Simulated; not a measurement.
Relaxed HgSe (zinc blende):

```
HgSe
1.0
    0.00000     3.06660     3.06660
    3.06660     0.00000     3.06660
    3.06660     3.06660     0.00000
Se Hg
1 1
Cartesian
  1.53330   1.53330   1.53330
  0.00000   0.00000   0.00000
```

Scan: atom 2 (Hg, nearest neighbour Se at 2.656 Å; its periodic images, 4.3 Å or more away, move with it) is displaced along Cartesian x, direction (1.000, 0.000, 0.000) in Cartesian axes, by s. The other atoms stay.

All values below come from PBEsol (plane waves to 420 eV, PAW, scalar-relativistic). k mesh 8×8×8 (Γ-centred), Fermi-Dirac smearing 0.05 eV. The energy includes the smearing's −TS. With partly filled bands, energies and forces of such displacements shift with the k mesh and the smearing. At this level the bands of HgSe touch or barely overlap. HgSe was relaxed with its symmetry unable to fall. Spin-orbit coupling is left out, though Hg is heavy. The PAW data are the program's earlier set. ΔE is measured from the undisplaced structure. The last digit holds for this mesh only.

```csv
s (Å),ΔE (meV/cell)
-0.800,956.3
-0.640,611.0
-0.480,346.9
-0.320,157.9
-0.160,40.6
0.000,0.0
0.160,40.6
0.320,157.9
0.480,346.9
0.640,611.0
0.800,956.3
```

Question: What force constant k = d²E/ds² at s = 0 does the table give?

Answer: 3.2 eV/Å². It is the second difference of the nearest points, corrected with the next pair.

Question: With k = 3.18 eV/Å² from the forces, is the well harmonic out to s = 0.800 Å?

Answer: ½ks² = 1018 meV/cell against the computed 956 meV/cell, so the well is softer than harmonic there.

(A displaced cell: forces are minus the slopes of the energy, force constants its curvatures, and phonons follow from these.)
